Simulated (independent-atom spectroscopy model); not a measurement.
Calculated for a thin film: kinematic factor at the mean atomic weight, Rutherford cross section in the laboratory frame with L'Ecuyer screening, area = atoms × cross section. Energy loss, isotope splitting and nuclear resonances are left out, resolution is ideal, and atoms about as light as the ion give no peak. Conditions: 3 MeV ⁷Li ions, scattering angle 120°.

Q: Every element of the compound shows at least one peak. Which elements are present, and in what ratio?

| energy (keV) | relative intensity |
| --- | --- |
| 1500 | 20.1 |
| 1537 | 7.7 |
| 2381 | 100.0 |

In this model the signal per atom, relative to the largest, is 0.134 for the peak at 1500, 0.153 for the peak at 1537, 1.00 for the peak at 2381.

A: Zr₂P₃S. Assignments: 1500 P, 1537 S, 2381 Zr. Intensity over signal per atom gives P 20.1/0.134 ≈ 150, S 7.7/0.153 ≈ 50, Zr 100.0/1.00 ≈ 100, in the ratio 3 : 1 : 2.
